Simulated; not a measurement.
## MgCl₂O₈ and a variant

Base: a structure deposited in the COD, its atoms then relaxed with PBE in this cell.

```xyz
22
Lattice="4.8571 0.0000 0.0000 0.0000 8.4172 0.0000 -3.7893 0.0000 6.9011" Properties=species:S:1:pos:R:3 pbc="T T T"
Mg    0.0000    0.0000    0.0000
Mg   -1.8946    4.2086    3.4506
Cl    0.5610    2.7859    1.7101
Cl    2.4014    6.9945    1.7405
Cl    0.5068    5.6313    5.1910
Cl   -1.3337    1.4227    5.1607
O     0.5477    1.3414    1.4732
O     2.4147    5.5499    1.9774
O     0.5201    7.0758    5.4280
O    -1.3469    2.8672    4.9237
O    -0.8206    3.2065    1.9748
O     3.7831    7.4151    1.4758
O     1.8884    5.2106    4.9263
O    -2.7153    1.0021    5.4254
O     1.3435    2.9961    2.9447
O     1.6189    7.2047    0.5059
O    -0.2757    5.4211    3.9564
O    -0.5512    1.2125    6.3953
O     1.1115    3.4879    0.6002
O     1.8509    7.6965    2.8503
O    -0.0438    4.9293    6.3009
O    -0.7831    0.7207    4.0508
```

Atom numbers follow the list; atoms alike are taken as one site, whose name carries the number of the first.

All values are calculated (DFT, PBE, plane waves and PAW, scalar-relativistic, 420 eV cutoff, Γ-centred 5×3×3 k-points, Fermi–Dirac smearing 0.02 eV), not measured.

(1) Variant: x and y compressed by 2 %, ions at fixed fractional positions. What happens to the gradients (10²¹ V/m²)?

Results:

(1) 

```
site           atoms  V_zz base  η base  V_zz variant  η variant
  Mg            1, 2      -0.21    0.38         -0.24       0.88
  Cl      3, 4, 5, 6      -2.08    0.63         -2.15       0.64
  O7     7, 8, 9, 10      19.89    0.08         18.72       0.09
 O11  11, 12, 13, 14      19.92    0.09         18.75       0.08
 O15  15, 16, 17, 18       20.1    0.05         19.68       0.07
 O19  19, 20, 21, 22      18.36    0.03         17.76       0.06
```

The largest change of V_zz along a kept axis is on O7, from 19.89 to 18.72. In per cent, |V_zz| changes by +3 on Cl, -6 to -2 on O (all sites that start above 0.5). On Mg the largest principal value lies along another axis in the second run, so the two V_zz can't be compared directly.

For the variant: At this changed cell the PBE pressure is 9 GPa. The atoms aren't relaxed in the changed cell (largest force 1.3 eV/Å).

Of two timed runs behind this (inputs of 22 atoms), the shorter needed 39 s of wall time and the longer 2.8 min, on 2 threads of Arm Neoverse N1. Launch command: `dft run input.yaml --threads 2 --pin off --max-ram 5120MiB --backend cpu --events-out ev --progress --plain --runs-dir out`. The hosts were shared, so the times are rough. The program was a development build.
